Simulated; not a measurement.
In plane-wave PAW PBE+D3(BJ), Yb in the fcc (Cu type) structure (Fm-3m) relaxes to a = 5.089 Å. Yb has 12 nearest neighbours from 3.60 Å (cuboctahedral).

Electronic character: metallic (no gap). The magnetic state found is non-magnetic (starting moments vanished).

Its a lies far below the tabulated measured value of 5.49 Å. The 4f shell stays nearly full (13.8 electrons), as in divalent Yb, so a change of valence doesn't explain this.

Symmetry was held in the PBE+D3(BJ) relaxation. The workflow began spin-polarised and lost its moments. The volume lies over 15 % below that of the usual cell of this phase. The 4f shell is in the valence. No Hubbard U is applied. The pairwise dispersion correction was not fitted to metals. Spin–orbit coupling is left out wherever it is not named.

Potentials: the earlier of the program's two PAW sets.
